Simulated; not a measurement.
SiNi2 in space group Pnma (No. 62; Si on 4c, Ni on 4c, Ni on 4c) at seven volumes, PBE in a plane-wave PAW code, shape and atoms relaxed at each. One row is withheld.

```
V (Å³/atom)  P (GPa)
-----------  -------
10.054         22.39
10.386         13.51
10.717          6.15
11.049          0.00
11.380         -5.14
11.711         -9.36
12.043             ?
```

### Question
Fit the shown pressures and predict the withheld one.

### Answer
P = (3/2)B₀(x^(7/2) − x^(5/2))[1 + (3/4)(B′ − 4)(x − 1)] with x = (V₀/V)^(2/3). Least squares on the six rows gives V₀ = 11.049 Å³/atom, B₀ = 187 GPa, B′ = 5.09. At V = 12.043, x = 0.9442 and P = -12.94 GPa. The run itself gave -11.69 GPa. The fit assumes that the cell goes on changing smoothly, but between the last two volumes a jumps from 5.209 to 5.443 Å while b and c shrink, so the withheld point leaves the curve of the other six.

Symmetry was held in the PBE relaxation. No spin polarisation was allowed.

Potentials: the earlier of the program's two PAW sets.
